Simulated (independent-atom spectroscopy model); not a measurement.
# Mg₃Si₄H₂O₁₂: microprobe k-ratios

Material: Mg₃Si₄H₂O₁₂, density 2.695 g/cm³ (from a DFT-relaxed cell). Simulated microprobe data: single-scattering Monte Carlo (8000 tracks, Dirac elastic cross sections, Joy-Luo stopping), k-ratios against notional pure-element standards, absorption on the way out, no fluorescence or Coster-Kronig feeding. H to Be give no line. Absorption of lines under 1 keV comes from tables that are poor there, so their k-ratios are uncertain by tens of per cent; lines near an edge of the matrix are ill-defined too.

Beam 20 keV at normal incidence, take-off angle 52.5°.

| line | mass share (%) | k-ratio | k / mass fraction | escaping fraction | mean depth (nm) |
| --- | --- | --- | --- | --- | --- |
| Mg Kα | 19.2 | 0.124 | 0.64 | 0.55 | 1200 |
| Si Kα | 29.6 | 0.208 | 0.70 | 0.65 | 1200 |
| O Kα | 50.6 | 0.256 | 0.51 | 0.29 | 1300 |

Run: 0.60 s of CPU time on 1 thread of Intel(R) Xeon(R) Processor @ 2.60GHz (shared host), peak memory 0.87 GiB. The time includes the standards where they had not yet been cached.
